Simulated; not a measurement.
Relaxed candidate structures of V2O3:

A. R-3c, hexagonal axes (No. 167), hR10, corundum type; a = b = 4.7745 Å, c = 14.2287 Å, α = β = 90.00°, γ = 120.00°; V 12c (0.000, 0.000, 0.160); O 18e (0.326, 0.326, 0.250); ferromagnetic

B. Ia-3 (No. 206), cI80, bixbyite type; a = b = c = 9.284 Å, α = β = γ = 90.00°; V 8b (0.250, 0.250, 0.250); V 24d (0.000, 0.250, 0.466); O 48e (0.108, 0.344, 0.118); ferromagnetic

C. P2₁/m (No. 11), mP10; a = 4.747 Å, b = 2.807 Å, c = 7.427 Å, α = 90.00°, β = 106.47°, γ = 90.00°; V 2e (0.857, 0.250, 0.362); V 2e (0.220, 0.750, 0.007); O 2e (0.034, 0.250, 0.819); O 2e (0.261, 0.250, 0.512); O 2e (0.488, 0.250, 0.147); non-magnetic

D. P4mm (No. 99), tP5; a = b = 3.9015 Å, c = 3.6099 Å, α = β = γ = 90.00°; O 2c (0.000, 0.500, 0.670); O 1a (0.000, 0.000, 0.162); V 2c (0.000, 0.500, 0.207); non-magnetic

### Question
Rank these by energy per atom (lowest first), as PBEsol (plane waves to 420 eV, PAW, scalar-relativistic) gives it.

### Answer
A (reference, the lowest of the structures calculated here), C (+0.07 eV/atom), B (+0.10 eV/atom), D (+0.48 eV/atom)

1 run with a doubtful electronic state, a coarser numerical grid, an end not at rest or a source that can't be used is left out. Each run could gain symmetry but not lose that of its start, so entries can be saddle points. From databases, or of a type measured for this composition: R-3c, hR10, corundum type, ferromagnetic; the others are generated cells (placed on structure types, drawn at random, substituted or restacked) that were not matched to a known phase here. Each structure is listed in the lowest spin state found for it. Energies are at zero temperature and pressure, without zero-point motion. Spin states reached: ferromagnetic, non-magnetic; non-magnetic ones ran without spin or lost their moments; spin orders were not searched systematically. The d or f electrons are treated with no Hubbard U.
